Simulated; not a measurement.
Here is the system:

W₃N:
Space group Fm-3m (No. 225); a = 6.069 Å, b = 6.069 Å, c = 6.069 Å, α = 90.00°, β = 90.00°, γ = 90.00°

```
atom  site  symmetry       x       y       z
----  ----  --------  ------  ------  ------
N       4a      m-3m  0.0000  0.0000  0.0000
W       4b      m-3m  0.5000  0.5000  0.5000
W       8c      -43m  0.2500  0.2500  0.2500
```
(The calculation used a cell of 4 atoms; values per cell refer to that cell.)

This is the PBEsol-relaxed structure.

Problem. All from PBEsol (plane waves, PAW), unless another level is named. Predict the electronic character.

Solution. metallic (no gap).

Problem. Next, the density of states at the Fermi level?

Solution. 0.97 states/eV per atom (mean over ±0.08 eV).

Problem. And the formation energy from the elements (no fitted shifts)?

Solution. 1.37 eV/atom.

Problem. Next, the gap with spin–orbit coupling?

Solution. none (metallic).

A made-up cell: these elements were put on the sites of a structure type; neither database checked (COD, Materials Project) lists it. Whether it is the stable phase at ambient conditions was not checked. The cell was relaxed with PBEsol under the symmetry of its start. At this level the phase is dynamically unstable (imaginary phonons). No spin polarisation was allowed. With an odd number of electrons in the cell and no spin polarisation, the count alone makes it a metal. The references are the lowest solids computed at this level, not always the standard phases (solids in place of the gases). Scalar-relativistic: spin–orbit coupling is off unless named, which matters more the heavier the elements.

Potentials: the earlier of the program's two PAW sets. The files were generated under PBE; for other functionals the program regenerates the frozen cores, and for LDA and PBEsol the local potential too.
